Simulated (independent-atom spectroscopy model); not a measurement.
# Angle-resolved photoemission from 1.6 nm Fe on InP

Calculated: angle-resolved photoelectron peak ratio of a uniform film on a substrate, with effective attenuation lengths from TPP-2M inelastic mean free paths (nominal band gaps) corrected for elastic scattering by the single-scattering albedo, Dirac-Hartree-Slater cross sections, magic-angle geometry in the dipole approximation. Angles are from the surface normal. Film Fe (7.69 g/cm³) on InP (4.81 g/cm³), photon energy 5414.7 eV, peaks Fe 2s (film) and In 2p3/2 (substrate).

Attenuation lengths: 4.99 nm for the film peak in the film, 2.05 nm for the substrate peak in the film and 2.98 nm in the substrate.

The ratio is R = R∞·[1 − exp(−d/(L_f cos θ))]/exp(−d/(L_s cos θ)), with L_f and L_s the first two lengths and R∞ = 0.6027 the ratio of the bulk signals, which holds the third.

| emission angle (°) | film/substrate ratio |
| --- | --- |
| 0 | 0.360 |
| 10 | 0.369 |
| 20 | 0.399 |
| 30 | 0.458 |
| 40 | 0.570 |
| 45 | 0.661 |
| 50 | 0.795 |
| 55 | 1.00 |
